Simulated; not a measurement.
BaTiO3 in space group P6_3/mmc (No. 194; Ba on 2d, Ti on 2a, O on 6h) under volume change, DFT-PBE with PAW potentials, shape and atoms relaxed at each volume.

```json
[
 {"V (Å³/atom)": "13.644", "E − E(relaxed) (meV/atom)": "___", "P (GPa)": "___", "gap on the k-mesh (eV)": "___"},
 {"V (Å³/atom)": "14.094", "E − E(relaxed) (meV/atom)": "14.3", "P (GPa)": "5.40", "gap on the k-mesh (eV)": "1.62"},
 {"V (Å³/atom)": "14.543", "E − E(relaxed) (meV/atom)": "___", "P (GPa)": "___", "gap on the k-mesh (eV)": "___"},
 {"V (Å³/atom)": "14.993", "E − E(relaxed) (meV/atom)": "0.0", "P (GPa)": "0.00", "gap on the k-mesh (eV)": "1.72"},
 {"V (Å³/atom)": "15.443", "E − E(relaxed) (meV/atom)": "3.0", "P (GPa)": "-2.08", "gap on the k-mesh (eV)": "1.75"},
 {"V (Å³/atom)": "15.893", "E − E(relaxed) (meV/atom)": "11.4", "P (GPa)": "-3.83", "gap on the k-mesh (eV)": "1.78"},
 {"V (Å³/atom)": "16.343", "E − E(relaxed) (meV/atom)": "24.2", "P (GPa)": "-5.30", "gap on the k-mesh (eV)": "1.80"}
]
```

Task: Fill in the missing entries.

Result: 
- 13.644, E − E(relaxed) (meV/atom): 34.1
- 13.644, P (GPa): 8.87
- 13.644, gap on the k-mesh (eV): 1.54
- 14.543, E − E(relaxed) (meV/atom): 3.4
- 14.543, P (GPa): 2.46
- 14.543, gap on the k-mesh (eV): 1.68

Task: What does a third-order Birch–Murnaghan fit give for V₀, B₀ and B′?

Result: V₀ = 14.99 Å³/atom, B₀ = 75.3 GPa, B′ = 4.7.

Task: How does the gap respond to pressure near equilibrium?

Result: dE_g/d ln V ≈ 1.3 eV, so dE_g/dP = −(dE_g/d ln V)/B₀ ≈ -18 meV/GPa (for the gap sampled on this mesh).

A made-up cell: these elements were put on the sites of a structure type; the Crystallography Open Database files this formula in space group No. 194, but the cells were not matched. It is not the phase usual at ambient conditions (space group No. 99). The cell was relaxed with PBE under the symmetry of its start; its stability against distortions is not shown here. The run is not spin-polarised. Scalar-relativistic: spin–orbit coupling is off unless named, which matters more the heavier the elements.

Potentials: the later of the program's two PAW sets.
